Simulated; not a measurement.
# Reading a calculation: RaS (CsCl-type structure)

The computed numbers are results of LDA, scalar-relativistic (no spin polarisation) in a plane-wave PAW code at 600 eV, Γ-centred 6×6×6 mesh, 0.05 eV Gaussian smearing; PAW files: the program's generated set soft_2.

This is a trial structure: the heavier alkaline earths' oxides and chalcogenides take the rock-salt structure.

The relaxed structure (symmetry read at 0.01 Å). It takes space group Pm-3m (No. 221, cubic). The conventional cell has a = 3.833 Å, b = 3.833 Å, c = 3.833 Å, α = 90.00°, β = 90.00°, γ = 90.00°. Ra (site symmetry m-3m) has 8 S at 3.32 Å as nearest neighbours. Around S (site symmetry m-3m) lie 8 Ra at 3.32 Å. (Shells end 15 % past the nearest neighbour.)

Results at this level of theory:

```
Volume                                                : 28.16 Å³/atom
Band gap                                              : 1.55 eV
Smallest direct gap                                   : 1.55 eV
Formation energy from the elements (0 K, uncorrected) : -1.91 eV/atom
Bulk modulus (Birch–Murnaghan)                        : 53 GPa
Pressure derivative B0′                               : 4.4
Shear modulus (Hill)                                  : 29 GPa
Young's modulus                                       : 74 GPa
Poisson's ratio                                       : 0.26
Elastically stable                                    : yes
```

Formal charges Ra²⁺, S²⁻ balance and leave closed shells on every ion, so a band insulator is expected, and the gap is 1.55 eV.

Shannon's ionic radii give a check on the bond lengths: Ra²⁺ with 8 neighbours 1.48 Å + S²⁻ 1.84 Å (six-fold value) = 3.32 Å against a computed mean of 3.32 Å. Sums and bonds agree within 3 %, so ion sizes set the bond lengths.

Problem. How stiff is it, in energy terms?

Solution. B0·V0 = 52.6 GPa × 28.16 Å³ = 9.24 eV/atom sets the scale: near the minimum ΔE ≈ ½ B0 V0 x², with x = V/V0 − 1, and a pressure of 0.5 GPa squeezes the volume by about 1 %. At the ends of the curve: x = −4.0 % predicts 7.4 meV/atom and the run gives 7.9; x = +4.0 % predicts 7.4 meV/atom and the run gives 6.9. The curve is steeper than the parabola on the compressed side and flatter on the expanded side: the bulk modulus rises with pressure.

Problem. Which Debye temperature follows from the elastic moduli?

Solution. K = 53 GPa and G = 29 GPa (Hill). With a density of 7.609 g/cm³ (mean mass 129.0 u, 28.16 Å³/atom), K = 52.5 and G = 29.44 GPa from the unrounded constants, v_l = √((K + 4G/3)/ρ) = 3470 m/s and v_t = √(G/ρ) = 1970 m/s. The mean [(1/v_l³ + 2/v_t³)/3]^(−1/3) is 2190 m/s, and θ_D = (ħ/k_B)(6π²/V)^(1/3) v_m ≈ 210 K, with V the volume an atom.

Kohn–Sham gaps of semilocal functionals lie under measured ones, often by a third or more. Scalar-relativistic only: spin–orbit splittings of the heavy atoms' levels are missing.

Wall times with 2 atoms in the input, where recorded: LDA single point (5 runs), 1.4 to 5.2 s each; LDA elastic-constant run, 9 s. They ran on 4 threads (processor not recorded). Launch command: `dft run input.yaml --threads 4 --pin off --max-ram 4096MiB --backend cpu --events-out ev --progress --plain --runs-dir out`. Each time covers all that its run computed. The program was a development build.
